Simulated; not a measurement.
**PtSe2 under strain: Field gradients at the nuclei**

The cell is a structure deposited in the COD, relaxed with PBE at fixed cell and then changed (z stretched by 2 %, ions relaxed).

```yaml
crystal:
  lattice:
    - [3.72780, 0.00000, 0.00000]
    - [-1.86390, 3.22837, 0.00000]
    - [0.00000, 0.00000, 5.13193]
  atoms:
    - { symbol: Pt, position: [0.00000, 0.00000, 0.00000] }
    - { symbol: Se, position: [0.33333, 0.66667, 0.25596] }
    - { symbol: Se, position: [0.66667, 0.33333, 0.74404] }
```

Atom numbers follow the list; atoms alike are taken as one site, whose name carries the number of the first.

Level of theory: DFT, PBE, plane waves and PAW, scalar-relativistic, 420 eV cutoff, Γ-centred 14×14×9 k-points, Fermi–Dirac smearing 0.05 eV.

C_Q = eQV_zz/h, which is 24.18 MHz for Q = 1 b and V_zz = 10²¹ V/m²; η = (V_xx − V_yy)/V_zz. Directions are in the Cartesian axes of the cell vectors above, for the atom listed; none is given where the gradient is under 0.02 or η is above 0.95.

(1) Which values are expected at the nuclei?

Answers

(1) 

| site | first atom | first shell | V_zz (10²¹ V/m²) | η | direction of V_zz (x, y, z) |
| --- | --- | --- | --- | --- | --- |
| Pt | 1 | 6 Se at 2.52 Å | 8.73 | 0.00 | 0.00 0.00 1.00 |
| Se | 2 | 3 Pt at 2.52 Å; also 3 Se at 3.30 Å | -3.49 | 0.00 | 0.00 0.00 1.00 |

An axis of threefold or higher order runs through Pt and Se, so V_zz lies along it and η is zero.

The run finds no gap above 0.1 eV (a metal, or nearly one), so the gradients can move by 10 % or more with the k-mesh. Spin–orbit coupling is left out, which by the program's warning shifts gradients at and beside heavy atoms such as Pt by some per cent, and by up to a factor of two. Semilocal functionals make gaps too small and can close them, so the real compound need not be a metal.

Run time: the run behind this (3 atoms in its input) needed 33 s on one thread of Intel Xeon Platinum 8488C (Sapphire Rapids), with a peak memory of 0.64 GiB. Launch command: `dft run input.yaml --threads 1 --pin off --max-ram 3072MiB --backend cpu --events-out ev --progress --plain --runs-dir out`. The host was shared with other jobs. The program was a development build.
